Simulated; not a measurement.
A run. Input:

Input:
```yaml
crystal:
  lattice:
    - [2.813812429, 1.6245553633, 8.9481090815]
    - [-2.813812429, 1.6245553633, 8.9481090815]
    - [0.0, -3.2491107267, 8.9481090815]
  atoms:
    - { symbol: K, position: [0.8929822798, 0.8929822798, 0.8929822798] }
    - { symbol: K, position: [0.1070177202, 0.1070177202, 0.1070177202] }
    - { symbol: K, position: [0.7078609717, 0.7078609717, 0.7078609717] }
    - { symbol: K, position: [0.2921390283, 0.2921390283, 0.2921390283] }
    - { symbol: Cd, position: [0.5, 0.5, 0.5] }
    - { symbol: P, position: [0.4111740379, 0.4111740379, 0.4111740379] }
    - { symbol: P, position: [0.5888259621, 0.5888259621, 0.5888259621] }
kpoints:
  mp_grid: { grid: [6, 6, 6] }
  band_path:
    path:
      - [[0.0, 0.0, 0.0], [0.5, 0.5, 0.5], [0.811359024, 0.188640976, 0.5]]  # Γ-T-H_2
      - [[0.5, -0.188640976, 0.188640976], [0.5, 0.0, 0.0], [0.0, 0.0, 0.0], [0.344320488, -0.344320488, 0.0]]  # H_0-L-Γ-S_0
      - [[0.655679512, 0.0, 0.344320488], [0.5, 0.0, 0.5], [0.0, 0.0, 0.0]]  # S_2-F-Γ
      - [VBM, CBM]
    npoints: 16
basis: { xc_grid: 2 }
hamiltonian:
  xc: pbesol
  pseudopotentials: { kind: paw }
scf:
  n_extra_bands: 14
  convergence: { dr2_threshold: 0.0000000001 }
  occupations: { method: fixed }
checkpoint: { write: static.run }
output:
  forces: true
  stress: true
  eigenvalues: true
  cutoff_correction: 700 eV
  dos:
    e_range: [-15.0, 12.0]
    de: 0.05
    nscf_kmesh: { grid: [9, 9, 9] }
    projected: { site_lists: { cell: [Cd, K, P] } }
```

Output (shortened):

```
basis.fft_grid_basis auto: the FFT boxes are laid along the combinations [[1, 0, -1], [0, 1, -1], [0, 0, 1]] of the cell's own vectors, 5.628, 5.628 and 9.520 …
Pseudopotential: K, paw, valence charge 9
Pseudopotential: Cd, paw, valence charge 20
Pseudopotential: P, paw, valence charge 5
Functional definition: PBEsol
Crystal: 7 atoms, lattice volume = 245.421 Å³
Basis set: ecut = 420 eV, 4805 PW (Γ), FFT grids on a1−a3, a2−a3, a3, exchange–correlation on 80×80×128 points (8 copies of the dense FFT grid, shifted against one another)
Bands: 47, of which v1, the nominal top of the filled ones, is band 33 counted from 1 (32 counted from 0)
Symmetry: 12 space group operations
Space group: R-3m (ITA 166), of the structure as read, at distance tolerance 6.3e-5 Å
k-points: 32 of 216
SCF iter   1: F=—  HF=-15730.644180 eV  |F-HF|=—  |Δ(HF+E_count)|=         —  Δρ=3.34e-3  dr2=5.90e-2  ethr=1.77e-3  ⟨swp⟩=5.4  Hψ=5328  notcnv=0  defer=367
preconditioner: auto → Resta (q_TF=auto, 2.192 Å⁻¹)
SCF iter   2: F=—  HF=-15730.629701 eV  |F-HF|=—  |Δ(HF+E_count)|=   1.45e-2  Δρ=9.96e-4  dr2=3.24e-3  ethr=8.95e-5  ⟨swp⟩=2.9  Hψ=2066  notcnv=0  defer=384
SCF iter   3: F=—  HF=-15730.629367 eV  |F-HF|=—  |Δ(HF+E_count)|=   3.34e-4  Δρ=4.55e-4  dr2=6.68e-4  ethr=4.91e-6  ⟨swp⟩=2.9  Hψ=2218  notcnv=0  defer=382
SCF iter   4: F=—  HF=-15730.629474 eV  |F-HF|=—  |Δ(HF+E_count)|=   1.07e-4  Δρ=1.76e-4  dr2=1.80e-4  ethr=1.01e-6  ⟨swp⟩=2.1  Hψ=1766  notcnv=0  defer=375
SCF iter   5: F=—  HF=-15730.629499 eV  |F-HF|=—  |Δ(HF+E_count)|=   2.48e-5  Δρ=5.68e-5  dr2=1.64e-5  ethr=2.72e-7  ⟨swp⟩=2.0  Hψ=1677  notcnv=0  defer=366
SCF iter   6: F=—  HF=-15730.629500 eV  |F-HF|=—  |Δ(HF+E_count)|=   1.61e-6  Δρ=1.95e-5  dr2=1.52e-6  ethr=2.49e-8  ⟨swp⟩=3.5  Hψ=2303  notcnv=0  defer=359
SCF iter   7: F=—  HF=-15730.629546 eV  |F-HF|=—  |Δ(HF+E_count)|=   4.53e-5  Δρ=4.53e-6  dr2=7.53e-8  ethr=2.30e-9  ⟨swp⟩=2.1  Hψ=2266  notcnv=0  defer=363
SCF iter   8: F=—  HF=-15730.629546 eV  |F-HF|=—  |Δ(HF+E_count)|=   1.26e-7  Δρ=1.78e-6  dr2=9.12e-9  ethr=1.14e-10  ⟨swp⟩=2.4  Hψ=2084  notcnv=0  defer=361
SCF iter  11: F=-15730.629546 eV  HF=-15730.629546 eV  |F-HF|=1.46e-11  |Δ(HF+E_count)|=  1.82e-11  Δρ=4.64e-8  dr2=1.27e-11  ethr=1.00e-12  ⟨swp⟩=4.0  Hψ=4161  notcnv=0
SCF 1 converged in 11 iterations: F = -15730.629546 eV  dr2 = 1.27e-11
NSCF: frozen V_eff on 32 k-points
NSCF: frozen V_eff on 32 k-points
NSCF: frozen V_eff on 32 k-points
NSCF: frozen V_eff on 32 k-points
NSCF: frozen V_eff on 31 k-points
NSCF: frozen V_eff on 8 k-points
NSCF: frozen V_eff on 8 k-points
NSCF: frozen V_eff on 8 k-points
NSCF: frozen V_eff on 3 k-points
NSCF: frozen V_eff on 132 k-points
NSCF: frozen V_eff on 85 k-points
SCF converged after 11 iterations
Free energy (F): -15730.629546 eV
Harris-Foulkes:  -15730.629546 eV  (|F-HF|=1.46e-11)
Internal energy: -15730.629546 eV  (E = F + TS)
E sigma→0 (E₀):  -15730.629546 eV
Estimated correction to a cutoff of 700 eV: -0.002906 eV
Fermi energy:    3.942683 eV
--- Per-component energies (eV) ---
  E_band       = -1021.493446
  E_kinetic    = 1657.484958
  E_local      = -7658.374287  (includes V_loc(G=0)·N_el)
  E_nonlocal   = 156.920730
  E_hartree    = 3243.640763
  E_xc         = -830.330241
  E_vxc        = -995.762428  (∫ρ·V_xc dr)
  E_paw        = -8167.048447  (= ΣΔE_a)
  E_vpaw       = -669.043922  (= ΣTr[D̂ρ^β])
  E_aug_tail   = 0.000005  (compensation charges beyond the density's cutoff)
  E_ewald      = -4133.788720
  E_core_change = 0.865692  (= ΣΔE_core)
  E_smearing   =  0.000000  (= −TS)
  E_closure    =  0.000000  (closes the sum)
  Σ components = -15730.629546   (vs F -15730.629546, Δ=0.00e0)
  [band-id]    e_kinetic+e_local+e_nonlocal+2·e_hartree+e_vxc+e_vpaw+e_augmentation_tail = -1021.493417   (vs E_band -1021.493446, Δ=2.92e-5)
--- Forces (eV/Å), atoms counted from 1 ---
  atom   1  K      0.00000000     0.00000000    -0.00134358
  atom   2  K      0.00000000     0.00000000     0.00134358
  atom   3  K      0.00000000     0.00000000     0.00005952
  atom   4  K      0.00000000     0.00000000    -0.00005952
  atom   5  Cd     0.00000000     0.00000000     0.00000000
  atom   6  P      0.00000000     0.00000000     0.00097064
  atom   7  P      0.00000000     0.00000000    -0.00097064
  max |Σ_I F_I| component: 2.78e-17 eV/Å
--- Stress (GPa, compression-positive) ---
        0.000938       0.000000       0.000000
        0.000000       0.000938       0.000000
        0.000000       0.000000      -0.001008
  P = ⅓ Tr σ = 0.0003 GPa (0.003 kbar)
--- Band table (eV; the first three rows and the last of 32) ---
  k-point 0: bands = ["-98.1641", "-59.2524", "-59.2524", "-59.2179", "-26.3083", "-26.3045", "-26.1449", "-26.1241", "-9.9923", "-9.9613", "-9.9018", "-9.9018", "-9.8773", "-9.8773", "-9.7689", "-9.7265", "-9.7265", "-9.7031", "-9.6521", "-9.6521", …
  k-point 1: bands = ["-98.1641", "-59.2524", "-59.2524", "-59.2179", "-26.3074", "-26.3041", "-26.1442", "-26.1258", "-9.9963", "-9.9708", "-9.9074", "-9.9052", "-9.8930", "-9.8863", "-9.7612", "-9.7438", "-9.7204", "-9.6765", "-9.6538", "-9.6463", …
  k-point 2: bands = ["-98.1641", "-59.2524", "-59.2524", "-59.2179", "-26.3055", "-26.3035", "-26.1422", "-26.1300", "-10.0100", "-9.9853", "-9.9178", "-9.9167", "-9.9137", "-9.9027", "-9.7724", "-9.7319", "-9.7098", "-9.6708", "-9.6356", "-9.6334", …
  k-point 31: bands = ["-98.1641", "-59.2524", "-59.2524", "-59.2179", "-26.3078", "-26.3050", "-26.1449", "-26.1241", "-9.9939", "-9.9578", "-9.8925", "-9.8925", "-9.8881", "-9.8881", "-9.7655", "-9.7235", "-9.7235", "-9.7096", "-9.6535", "-9.6535", …
```

Cost: about 100 core-seconds (a rough figure) on shared cores.

The workflow started from a Materials Project entry (that database holds measured and hypothetical structures alike); the Crystallography Open Database copy checked does not list it. Whether it is the stable phase at ambient conditions was not checked. The cell was relaxed with PBEsol under the symmetry of its start; whether a distortion lowers the energy is not shown. Spin–orbit coupling is left out wherever it is not named.

Potentials: the later of the program's two PAW sets.

The program is a plane-wave DFT code.
